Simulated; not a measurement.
Na (bcc (W type), Im-3m) at seven volumes, PBEsol in a plane-wave PAW code, scaled uniformly. One row is withheld.

```json
[
 {"V (Å³/atom)": "33.024", "P (GPa)": "0.88"},
 {"V (Å³/atom)": "34.113", "P (GPa)": "0.55"},
 {"V (Å³/atom)": "35.202", "P (GPa)": "?"},
 {"V (Å³/atom)": "36.290", "P (GPa)": "0.00"},
 {"V (Å³/atom)": "37.379", "P (GPa)": "-0.22"},
 {"V (Å³/atom)": "38.468", "P (GPa)": "-0.41"},
 {"V (Å³/atom)": "39.557", "P (GPa)": "-0.58"}
]
```

Question: Fit the shown pressures and predict the withheld one.

Answer: P = (3/2)B₀(x^(7/2) − x^(5/2))[1 + (3/4)(B′ − 4)(x − 1)] with x = (V₀/V)^(2/3). Least squares on the six rows gives V₀ = 36.300 Å³/atom, B₀ = 7.9 GPa, B′ = 3.58. At V = 35.202, x = 1.0207 and P = 0.26 GPa. The run itself gave 0.25 GPa.

The cell was relaxed with PBEsol under the symmetry of its start.

Potentials: the earlier of the program's two PAW sets. The files were generated under PBE; for other functionals the program regenerates the frozen cores, and for LDA and PBEsol the local potential too.
